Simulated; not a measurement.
An elastic tensor (GPa, Voigt order, standard axes) from the unnamed program at the PBE level (PAW):

|  | 1 | 2 | 3 | 4 | 5 | 6 |
|---|---|---|---|---|---|---|
| 1 | 115 | 12.4 | 12.4 | 0.0 | 0.0 | 0.0 |
| 2 | 12.4 | 115 | 12.4 | 0.0 | 0.0 | 0.0 |
| 3 | 12.4 | 12.4 | 115 | 0.0 | 0.0 | 0.0 |
| 4 | 0.0 | 0.0 | 0.0 | 17.3 | 0.0 | 0.0 |
| 5 | 0.0 | 0.0 | 0.0 | 0.0 | 17.3 | 0.0 |
| 6 | 0.0 | 0.0 | 0.0 | 0.0 | 0.0 | 17.3 |

**Question.** Which of these materials gives this?
A) PbSe, rock salt
B) GaN, rock salt
C) AlN, rock salt
D) EuO, rock salt

**Answer.** A, PbSe, rock salt

Space group Fm-3m (rock salt). The cell was relaxed with PBE under the symmetry of its start; of distortions, only those at the zone centre were tested. Spin–orbit coupling is left out wherever it is not named.

Potentials: the later of the program's two PAW sets.
